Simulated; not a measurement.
TiAl3 (D022 type, space group I4/mmm)

```yaml
crystal:
  lattice:
    - [-1.92294, 1.92294, 4.30997]
    - [1.92294, -1.92294, 4.30997]
    - [1.92294, 1.92294, -4.30997]
  atoms:
    - { symbol: Al, position: [0.50000, 0.50000, 0.00000] }
    - { symbol: Al, position: [0.75000, 0.25000, 0.50000] }
    - { symbol: Al, position: [0.25000, 0.75000, 0.50000] }
    - { symbol: Ti, position: [0.00000, 0.00000, 0.00000] }
```

In each cell atom 2 (Al, nearest neighbour Al at 2.719 Å; its periodic images, 3.85 Å or more away, move with it) moves by s·(0.577, 0.577, 0.577) (along Cartesian [111]), the rest being held.

Computed with PBE (plane waves to 420 eV, PAW, scalar-relativistic). k mesh 14×14×14 (Γ-centred), Fermi-Dirac smearing 0.05 eV. The energy includes the smearing's −TS. With partly filled bands, energies and forces of such displacements shift with the k mesh and the smearing. TiAl3 is run without spin polarisation. TiAl3 was relaxed with its symmetry unable to fall. The zero of ΔE is the undisplaced structure. The last digit holds for this mesh only.

```json
[
 {"s (Å)": "-0.270", "ΔE (meV/cell)": "250.8"},
 {"s (Å)": "-0.216", "ΔE (meV/cell)": "158.1"},
 {"s (Å)": "-0.162", "ΔE (meV/cell)": "87.8"},
 {"s (Å)": "-0.108", "ΔE (meV/cell)": "38.7"},
 {"s (Å)": "-0.054", "ΔE (meV/cell)": "9.6"},
 {"s (Å)": "0.000", "ΔE (meV/cell)": "0.0"},
 {"s (Å)": "0.054", "ΔE (meV/cell)": "9.6"},
 {"s (Å)": "0.108", "ΔE (meV/cell)": "38.7"},
 {"s (Å)": "0.162", "ΔE (meV/cell)": "87.8"},
 {"s (Å)": "0.216", "ΔE (meV/cell)": "158.1"},
 {"s (Å)": "0.270", "ΔE (meV/cell)": "250.8"}
]
```

**Question.** What force constant k = d²E/ds² at s = 0 does the table give?

**Answer.** 6.6 eV/Å². It is the second difference of the nearest points, corrected with the next pair.

**Question.** With k = 6.59 eV/Å² from the forces, is the well harmonic out to s = 0.270 Å?

**Answer.** ½ks² = 240 meV/cell against the computed 251 meV/cell, so the well is close to harmonic there.

(A displaced cell: forces are minus the slopes of the energy, force constants its curvatures, and phonons follow from these.)
